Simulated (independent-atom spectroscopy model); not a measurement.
FeSb₄O₁₂: ion backscattering

Material: FeSb₄O₁₂, density 5.717 g/cm³ (from a DFT-relaxed cell). Simulated ion backscattering from a thin film (Rutherford cross sections with L'Ecuyer screening, mean atomic weights, no energy loss or resonances); ideal resolution, and atoms about as light as the ion give no peak.

Conditions: 2 MeV ⁴He ions, scattering angle 120°.

| energy (keV) | assignment | relative intensity | kinematic factor | cross section (b/sr) |
| --- | --- | --- | --- | --- |
| 927 | O | 6.9 | 0.4635 | 0.137 |
| 1612 | Fe | 6.5 | 0.8062 | 1.54 |
| 1812 | Sb | 100.0 | 0.9061 | 5.93 |

Problem. How do the shares of the listed intensity compare with the atomic fractions?

Solution. Sb: 88.2 % of the intensity, 23.5 % of the atoms; O: 6.1 % of the intensity, 70.6 % of the atoms; Fe: 5.7 % of the intensity, 5.9 % of the atoms. The Rutherford cross section grows roughly as Z².
